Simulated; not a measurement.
ZnO in space group Pm-3n (No. 223; Zn on 6c, O on 6d) at seven volumes, r²SCAN (plane waves, PAW), scaled uniformly. One row is withheld.

| V (Å³/atom) | P (GPa) | gap on the k-mesh (eV) |
|---|---|---|
| 13.175 | ? | ? |
| 13.610 | 8.52 | 1.39 |
| 14.044 | 3.92 | 1.39 |
| 14.478 | 0.01 | 1.38 |
| 14.913 | -3.32 | 1.37 |
| 15.347 | -6.15 | 1.35 |
| 15.781 | -8.56 | 1.33 |

Q: Fit the shown pressures and predict the withheld one.

A: P = (3/2)B₀(x^(7/2) − x^(5/2))[1 + (3/4)(B′ − 4)(x − 1)] with x = (V₀/V)^(2/3). Least squares on the six rows gives V₀ = 14.479 Å³/atom, B₀ = 120 GPa, B′ = 4.39. At V = 13.175, x = 1.0649 and P = 13.94 GPa. The run itself gave 13.93 GPa.

Q: Do the same for the gap.

A: A parabola in y = ln(V/V₀), fitted to the six rows, gives 1.39 eV at y = -0.0944. The run gave 1.39 eV.

The start of the workflow was typed in or built on a structure type; neither database checked (COD, Materials Project) lists it. It is not the phase usual at ambient conditions (space group No. 186). The cell was relaxed with r²SCAN under the symmetry of its start; whether a distortion lowers the energy is not shown.

Potentials: the later of the program's two PAW sets.
